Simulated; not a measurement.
Consider the following.

Rb2LiScF6:
```
CELL_PARAMETERS angstrom
      0.00000     4.15349     4.15349
      4.15349     0.00000     4.15349
      4.15349     4.15349     0.00000
ATOMIC_POSITIONS crystal
  Rb 0.25000 0.25000 0.25000
  Rb 0.75000 0.75000 0.75000
  Li 0.50000 0.50000 0.50000
  Sc 0.00000 0.00000 0.00000
  F  0.24380 0.24380 0.75620
  F  0.75620 0.75620 0.24380
  F  0.75620 0.24380 0.24380
  F  0.24380 0.75620 0.75620
  F  0.24380 0.75620 0.24380
  F  0.75620 0.24380 0.75620
```

This is the r²SCAN-relaxed structure.

Q: All from plane-wave PAW r²SCAN, unless another level is named. Predict the Bader charges.

A: Rb +0.90, Li +0.93, Sc +2.22, F -0.82 e.

Space group Fm-3m. The first step of the workflow began from a Materials Project structure, measured or hypothetical; the Crystallography Open Database copy checked does not list it. Whether it is the stable phase at ambient conditions was not checked. Symmetry was held in the r²SCAN relaxation; its stability against distortions is not shown here. The run is not spin-polarised.

Potentials: the later of the program's two PAW sets.
